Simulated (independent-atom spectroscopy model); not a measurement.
**RbAlSiO₄: ion backscattering**

Material: RbAlSiO₄, density 3.034 g/cm³ (from a DFT-relaxed cell). Simulated ion backscattering from a thin film (Rutherford cross sections with L'Ecuyer screening, mean atomic weights, no energy loss or resonances); ideal resolution, and atoms about as light as the ion give no peak.

Conditions: 0.3 MeV ¹H ions, scattering angle 160°.

| energy (keV) | assignment | relative intensity | kinematic factor | cross section (b/sr) |
| --- | --- | --- | --- | --- |
| 234.9 | O | 18.9 | 0.7830 | 0.970 |
| 259.5 | Al | 12.5 | 0.8651 | 2.57 |
| 261.0 | Si | 14.5 | 0.8701 | 2.98 |
| 286.6 | Rb | 100.0 | 0.9553 | 20.5 |
